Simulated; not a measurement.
AuCu3-type AcFe3

Computed with an electronic-structure code (plane waves, PAW, 600 eV cutoff): PBE, scalar-relativistic, collinear spin, Γ-centred 8×8×8 mesh, 0.05 eV Gaussian smearing; PAW files: the program's generated set soft_2.

```xyz
4
Lattice="4.1071 0.0000 0.0000 0.0000 4.1071 0.0000 0.0000 0.0000 4.1071" Properties=species:S:1:pos:R:3 pbc="T T T"
Ac    0.0000    0.0000    0.0000
Fe    0.0000    2.0535    2.0535
Fe    2.0535    2.0535    0.0000
Fe    2.0535    0.0000    2.0535
```

The start was a prototype's sites filled with these elements, not a measured cell.

The geometry is fixed. Moments are started on Fe in several ways. Signs follow the order of those atoms. q is the propagation vector of an order in a doubled cell, in units of this cell's reciprocal vectors; doubled cells take an equivalent mesh or are counted from a ferromagnetic run in the same cell, unless said otherwise. Energies count from the first row, the state in which the cell was relaxed.

The starts:
- ferromagnetic
- no spin polarisation
- ferrimagnetic in the cell, signs ++-
- antiparallel, q = (0, 0, 1/2), signs +++---
- antiparallel, q = (0, 1/2, 1/2), signs +++---
- antiparallel, q = (1/2, 1/2, 1/2), signs +++---
- small parallel moments

Problem. Which start ends lowest, and how far above it lies the solution without spin polarisation?

Solution. Lowest, alike within 0.5 meV/atom: ferromagnetic; small parallel moments (which grew into the full parallel moments). Without spin polarisation the energy is 420 meV/atom higher.

```csv
start,largest typed moment (μB),ΔE (meV/atom),gap on the mesh (eV),P (GPa),final spin moments (μB)
ferromagnetic,2.54,0.0,metal,0.0,Ac -0.10; Fe 2.32
no spin polarisation,0.00,419.6,metal,-8.5,none
"ferrimagnetic in the cell, signs ++-",2.50,129.4,metal,2.3,"Fe 2.38, -2.35"
"antiparallel, q = (0, 0, 1/2), signs +++---",2.50,79.0,metal,1.5,"Fe 2.37, 2.18, -2.37, -2.18"
"antiparallel, q = (0, 1/2, 1/2), signs +++---",2.50,100.1,metal,1.3,"Fe 2.31, 2.29, -2.31, -2.29"
"antiparallel, q = (1/2, 1/2, 1/2), signs +++---",2.50,85.2,metal,1.4,"Fe 2.39, -2.39"
small parallel moments,0.50,0.0,metal,0.0,Ac -0.10; Fe 2.32
```

The program noted a lower state or an instability beside: ferrimagnetic in the cell, signs ++-; antiparallel, q = (0, 0, 1/2), signs +++---; antiparallel, q = (0, 1/2, 1/2), signs +++---; antiparallel, q = (1/2, 1/2, 1/2), signs +++---. The lower rows of the table may be what it saw.

The atoms aren't at rest in: antiparallel, q = (0, 0, 1/2), signs +++--- (forces up to 0.60 eV/Å); antiparallel, q = (0, 1/2, 1/2), signs +++--- (forces up to 0.32 eV/Å), so relaxing would lower these rows.

The cell was relaxed in the state of the first row, and its shape doesn't suit: ferrimagnetic in the cell, signs ++- (uneven stress of 1.4 GPa); antiparallel, q = (0, 0, 1/2), signs +++--- (uneven stress of 3.4 GPa); antiparallel, q = (0, 1/2, 1/2), signs +++--- (uneven stress of 2.3 GPa); antiparallel, q = (1/2, 1/2, 1/2), signs +++--- (uneven stress of 1.5 GPa).

Without spin polarisation the pressure is 8.6 GPa lower than in the lowest state, so the magnetic solution wants the larger cell.

Only orders that fit these small cells were tried, so the real crystal's order may be another.

These numbers lack spin–orbit coupling. Site moments are of spin, integrated over atomic spheres.

A lower state of the open shells can't be excluded.

Run times: 8 of the runs behind this (inputs of 4 to 8 atoms) took 5.7 s to 4.6 min of wall time each (median 55 s), on 2 threads (processor not recorded). The program was a development build.
